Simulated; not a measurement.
Cu3Au (Cu3Au type)

```
CELL_PARAMETERS angstrom
      7.56101     0.00000     0.00000
      3.78050     3.78050     0.00000
      0.00000     0.00000     3.78050
ATOMIC_POSITIONS crystal
  Cu 0.75000 0.50000 0.50000
  Cu 0.25000 0.50000 0.50000
  Cu 0.00000 0.50000 0.00000
  Cu 0.50000 0.50000 0.00000
  Cu 0.25000 0.00000 0.50000
  Cu 0.75000 0.00000 0.50000
  Au 0.00000 0.00000 0.00000
  Au 0.50000 0.00000 0.00000
```

The atoms are displaced by Q × the pattern below (from a DFPT mode at M = (0.5, 0.5, 0.0), largest move 1; Q in Å), at fixed cell. It is one choice among 2 degenerate patterns. (q is in reciprocal vectors of the primitive cell; the cell shown is doubled to hold the pattern.)

```
atom       x       y      z
----  ------  ------  -----
Cu3    0.000   1.000  0.000
Cu4    0.000  -1.000  0.000
Au7   -0.321   0.000  0.000
Au8    0.321   0.000  0.000
```

Atoms not listed stay in place.

All values below come from PBE (plane waves to 420 eV, PAW, scalar-relativistic). k mesh 12×12×12 (Γ-centred), Fermi-Dirac smearing 0.05 eV. Energies are smeared free energies. With partly filled bands, energies and forces of such displacements shift with the k mesh and the smearing. Cu3Au is run without spin polarisation. Cu3Au was relaxed with its symmetry unable to fall. Spin-orbit coupling is left out, though Au is heavy. The zero of ΔE is the undisplaced structure.

| Q (Å) | ΔE (eV/cell) |
|---|---|
| -0.100 | 0.112 |
| -0.067 | 0.049 |
| -0.033 | 0.012 |
| 0.000 | 0.000 |
| 0.033 | 0.012 |
| 0.067 | 0.049 |
| 0.100 | 0.112 |

**Question.** Which DFPT wavenumber at M = (0.5, 0.5, 0.0) belongs to this mode?
A. 116 cm⁻¹
B. 78 cm⁻¹
C. 151 cm⁻¹
D. 189 cm⁻¹

**Answer.** D, 189 cm⁻¹. The curvature of the scan gives 189 cm⁻¹

(A displaced cell: forces are minus the slopes of the energy, force constants its curvatures, and phonons follow from these.)
